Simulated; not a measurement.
**HgI$_{2}$, a known structure type with other elements, at an estimated volume**

```
I Hg
1.0
     0.00000    4.34603    0.00000
     4.34603    0.00000    0.00000
     2.17302    2.17302   -7.85907
I Hg
2 1
Direct
  0.37000 0.37000 0.26000
  0.63000 0.63000 0.74000
  0.00000 0.00000 0.00000
```

The numbers come from plane-wave PAW DFT: PBE, no spin polarisation, 420 eV, 8×8×8 Γ-centred k points, methfessel-paxton occupations (width 0.0335 eV). Nothing was relaxed.

(1) Metal or insulator?

(2) What is the formation energy?

(3) What do density and ELF say about some of the short contacts?

(4) Where is the largest force?

Origin: a known structure type with other elements, at an estimated volume, so it need not be a known compound. Caveats: many states at the Fermi level without spin polarisation, so a magnetic state may lie lower.

Answers

(1) It is a metal, with about 6.4 states/eV a cell as the mean within 0.25 eV of the Fermi level, mostly I p (94 %).

(2) 0.30 eV an atom against the elements' usual phases (free molecules for gases, crystals otherwise, with no correction for O₂ or N₂), so at this geometry it isn't bound against them. Relaxing would lower it.

(3) I–Hg at 3.69 Å: least valence density 0.08 e/Å³ and ELF 0.12 there. I–I at 4.09 Å: least valence density 0.05 e/Å³ and ELF 0.04 there. Hg–Hg at 4.35 Å: least valence density 0.02 e/Å³ and ELF 0.02 there, so no covalent bond. These are pseudo-fields; inside the PAW spheres they differ from the all-electron ones.

(4) The largest is on I1 (and as large on other atoms): 0.45 eV/Å, components (0.00, 0.00, 0.45). It makes 56° with the line to a nearest neighbour, Hg3 at 3.69 Å.

Timing: the run behind this (3 atoms in its input) took 38 s on one thread (processor not recorded). The program was a development build.
